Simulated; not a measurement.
MgSe:
```
MgSe
1.0
    0.00000     2.99752     2.99752
    2.99752     0.00000     2.99752
    2.99752     2.99752     0.00000
Mg Se
1 1
Direct
  0.00000   0.00000   0.00000
  0.75000   0.75000   0.75000
```

Relaxed with PBE. Special points in fractions of this cell's reciprocal vectors: Γ (0.000, 0.000, 0.000); X (0.500, 0.000, 0.500); U (0.625, 0.250, 0.625); K (0.375, 0.375, 0.750); L (0.500, 0.500, 0.500); W (0.500, 0.250, 0.750).

Question: List the band energies nearest the valence-band maximum at these points for PBE in a plane-wave PAW code.

Answer: In eV from the valence-band maximum; about four levels below and three above (degenerate sets whole), none deeper than 8.9 eV; points with the same levels are listed once.

```json
[
 {"k": "Γ", "below": "0.00 0.00 0.00", "above": "2.54 7.07 7.07 7.07"},
 {"k": "X", "below": "-2.86 -1.07 -1.07", "above": "3.47 4.87 10.49"},
 {"k": "U", "below": "-2.57 -1.86 -0.85", "above": "4.31 6.31 8.94"},
 {"k": "L", "below": "-3.11 -0.35 -0.35", "above": "4.16 6.91 6.91"},
 {"k": "W", "below": "-2.42 -1.80 -1.34", "above": "5.19 6.99 7.46"}
]
```

Space group F-43m (zinc blende). The workflow started from a Materials Project entry (that database holds measured and hypothetical structures alike); the Crystallography Open Database copy checked does not list it. COD files the formula under space group No. 225, so this cell is another polymorph or a model. Whether it is the stable phase at ambient conditions was not checked. The cell was relaxed with PBE under the symmetry of its start; its stability against distortions is not shown here. Spin–orbit coupling is left out wherever it is not named.

Potentials: the later of the program's two PAW sets.
